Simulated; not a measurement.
## FeCo3, first-principles data

FeCo3:
```yaml
crystal:
  lattice:
    - [3.53711, 0.00000, 0.00000]
    - [0.00000, 3.53711, 0.00000]
    - [0.00000, 0.00000, 3.53711]
  atoms:
    - { symbol: Fe, position: [0.00000, 0.00000, 0.00000] }
    - { symbol: Co, position: [0.50000, 0.50000, 0.00000] }
    - { symbol: Co, position: [0.00000, 0.50000, 0.50000] }
    - { symbol: Co, position: [0.50000, 0.00000, 0.50000] }
```
The run is spin-polarised; directions of the spins, atom by atom: ↑ ↑ ↑ ↑.

Space group Pm-3m (No. 221), Cu3Au type; conventional cell a = 3.537 Å, b = 3.537 Å, c = 3.537 Å, α = 90.00°, β = 90.00°, γ = 90.00°.

Method: DFT-r²SCAN with PAW potentials. The cell and atoms are relaxed at this level. Other levels are named where they apply.

### Cell and energy

* **Volume per atom**: 11.06 Å³
* **Density**: 8.73 g/cm³
* **Formation energy from the elements (no fitted shifts)**: -12 meV/atom

### Electronic structure

Electronic character: metallic (no gap)
Density of states at the Fermi level: 0.55 states/eV per atom (mean over ±0.08 eV)

### Magnetism

- Magnetic order = ferromagnetic
- Net moment = 2.04 μB per atom

### Mechanics

Bulk modulus (Birch–Murnaghan fit): 202 GPa
Pressure derivative B′: 4.4

### Charges

Bader charges: Fe +0.28, Co -0.09 e

The workflow started from a Materials Project entry (that database holds measured and hypothetical structures alike); the Crystallography Open Database copy checked does not list it. Its standing as an ambient phase is unchecked. The cell was relaxed with r²SCAN under the symmetry of its start; whether a distortion lowers the energy is not shown. The final state is ferromagnetic, chosen from 5 collinear starts compared on coarse meshes (ties went to the first, and starts can fall back to one state), not a proven ground state. Other orbital occupations within this spin state were not tried. For itinerant 3d metals, meta-GGAs of the SCAN family and hybrids are commonly reported to give too large moments. The references are the lowest solids computed at this level, not always the standard phases.

Potentials: the later of the program's two PAW sets.
